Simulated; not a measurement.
**Question.** InF$_{3}$ in space group R-3c (No. 167; In on 6b, F on 18e) is relaxed with plane-wave PAW r²SCAN. What lattice parameters of the conventional cell result?

**Answer.** a = 5.304 Å, c = 14.594 Å.

**Question.** Give the free coordinates with the occupied sites.

**Answer.** In one choice of origin and axes:

```csv
atom,site,symmetry,x,y,z
In,6b,-3.,0.0000,0.0000,0.0000
F,18e,.2,0.3679,0.3679,0.2500
```

**Question.** Is it a metal or does it have a gap at this level?

**Answer.** A gap of 5.13 eV, indirect.

The workflow started from a Materials Project entry (that database holds measured and hypothetical structures alike); the Crystallography Open Database files this formula in space group No. 167, but the cells were not matched. Whether it is the stable phase at ambient conditions was not checked. Symmetry was held in the r²SCAN relaxation; its stability against distortions is not shown here. Scalar-relativistic: spin–orbit coupling is off unless named, which matters more the heavier the elements.

Potentials: the later of the program's two PAW sets.
